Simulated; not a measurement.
**CsCl-type CmRu**

Method: PBE+U (U_eff = 4 eV on Cm 5f), scalar-relativistic; collinear spin; PAW, 420 eV, Γ-centred 10×10×10 mesh, 0.05 eV Gaussian smearing; PAW files: the program's generated set soft_2.

```
CELL_PARAMETERS angstrom
3.47467 0.00000 0.00000
0.00000 3.47467 0.00000
0.00000 0.00000 3.47467
ATOMIC_POSITIONS crystal
Cm 0.00000 0.00000 0.00000
Ru 0.50000 0.50000 0.50000
```

This is a trial structure made by placing the elements on a prototype's sites, so it needn't be the stable form.

The geometry is fixed. Moments are started on Cm in several ways. q is the propagation vector of an order in a doubled cell, in units of this cell's reciprocal vectors; doubled cells take an equivalent mesh or are counted from a ferromagnetic run in the same cell, unless said otherwise. Energies count from the first row, the state in which the cell was relaxed.

The starts:
- ferromagnetic
- no spin polarisation
- antiparallel, q = (0, 0, 1/2)
- antiparallel, q = (0, 1/2, 1/2)
- antiparallel, q = (1/2, 1/2, 1/2)

Problem. Which start ends lowest?

Solution. Lowest: ferromagnetic, though «antiparallel, q = (1/2, 1/2, 1/2)» and «antiparallel, q = (0, 1/2, 1/2)» lie within 0.8 meV/atom, too near to part.

```json
{"start": "ferromagnetic", "largest typed moment (μB)": "7.60*", "ΔE (meV/atom)": "0.0", "gap on the mesh (eV)": "metal", "P (GPa)": "0.0", "final spin moments (μB)": "Cm 6.89; Ru -0.32"}
{"start": "no spin polarisation", "largest typed moment (μB)": "0.00", "ΔE (meV/atom)": "3241.8", "gap on the mesh (eV)": "metal", "P (GPa)": "-7.4", "final spin moments (μB)": "none"}
{"start": "antiparallel, q = (0, 0, 1/2)", "largest typed moment (μB)": "7.00*", "ΔE (meV/atom)": "4.5", "gap on the mesh (eV)": "metal", "P (GPa)": "-0.2", "final spin moments (μB)": "Cm 6.84, -6.84"}
{"start": "antiparallel, q = (0, 1/2, 1/2)", "largest typed moment (μB)": "7.00*", "ΔE (meV/atom)": "0.8", "gap on the mesh (eV)": "metal", "P (GPa)": "-0.3", "final spin moments (μB)": "Cm 6.83, -6.83"}
{"start": "antiparallel, q = (1/2, 1/2, 1/2)", "largest typed moment (μB)": "7.00*", "ΔE (meV/atom)": "0.6", "gap on the mesh (eV)": "metal", "P (GPa)": "-0.2", "final spin moments (μB)": "Cm 6.84, -6.84"}
```

A star marks runs that didn't start from the typed moments alone: they went on from the state of an earlier run.

The program noted a lower state or an instability beside: antiparallel, q = (0, 0, 1/2). The lower rows of the table may be what it saw.

The moments on the other atoms differ between rows, so the energies hold more than the order of the magnetic atoms.

The row without spin polarisation prices the pairing of the open shell's electrons, in one of several fillings that the shell can take under U, not a magnetic ordering energy.

Only orders that fit these small cells were tried, so the real crystal's order may be another.

These numbers lack spin–orbit coupling. Site moments are of spin, integrated over atomic spheres.

The open shells may stand above their lowest state.

Cost: 7 of the runs behind this (inputs of 2 to 4 atoms) needed 3.7 to 13 s of wall time each (median 6 s), on 2 threads (processor not recorded). The program was a development build.
